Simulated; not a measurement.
An input:

Input:
```yaml
crystal:
  lattice:
    - [3.272228771, -2.0640072642, 0.0]
    - [3.272228771, 2.0640072642, 0.0]
    - [0.0, 0.0, 8.2848805771]
  atoms:
    - { symbol: Cl, position: [0.8812465994, 0.1187534006, 0.6059729322] }
    - { symbol: Cl, position: [0.1187534006, 0.8812465994, 0.3940270678] }
    - { symbol: Cl, position: [0.6187534006, 0.3812465994, 0.1059729322] }
    - { symbol: Cl, position: [0.3812465994, 0.6187534006, 0.8940270678] }
kpoints:
  mp_grid: { grid: [8, 8, 4] }
hamiltonian:
  xc: r2scan
  pseudopotentials: { kind: paw }
scf:
  occupations: { method: gaussian, width: 0.01 }
relax:
  f_tol: 0.01
  max_steps: 60
  cell: { stress_tol: 0.008 }
output: { eigenvalues: true }
```

Task: How many symmetry operations and irreducible k-points will the run report?

Result: 8 operations, 63 of 256 k-points.

Task: With a cutoff of 500 eV, how many plane waves at Γ?

Result: 2819.

It took about 50 core-seconds (a rough figure) on shared server cores.

Space group Cmce (molecular I2 type). Symmetry was held in the r²SCAN relaxation. The substance is a gas or liquid at ambient conditions; this is its low-temperature solid. A crystal of weakly bound molecules computed without a dispersion correction: the cell and the soft elastic constants depend strongly on that.

Potentials: the later of the program's two PAW sets.

The program is a plane-wave DFT code.
